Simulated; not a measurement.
C in space group P6/mmm (No. 191; C on 2c) at seven volumes, LDA (plane waves, PAW), shape and atoms relaxed at each. One row is withheld.

| V (Å³/atom) | P (GPa) |
|---|---|
| 8.511 | 3.18 |
| 8.791 | 1.63 |
| 9.072 | 0.69 |
| 9.352 | 0.01 |
| 9.633 | ? |
| 9.914 | -0.73 |
| 10.194 | -0.85 |

Problem. Fit the shown pressures and predict the withheld one.

Solution. P = (3/2)B₀(x^(7/2) − x^(5/2))[1 + (3/4)(B′ − 4)(x − 1)] with x = (V₀/V)^(2/3). Least squares on the six rows gives V₀ = 9.339 Å³/atom, B₀ = 19.3 GPa, B′ = 13.61. At V = 9.633, x = 0.9795 and P = -0.48 GPa. The run itself gave -0.46 GPa.

The workflow started from a Materials Project entry (that database holds measured and hypothetical structures alike); the Crystallography Open Database copy checked does not list it. It is not the phase usual at ambient conditions (space group No. 194, 227). Symmetry was held in the LDA relaxation. At this level the phase is mechanically unstable. A crystal of weakly bound layers computed without a dispersion correction: the cell and the soft elastic constants depend strongly on that.

Potentials: the later of the program's two PAW sets.
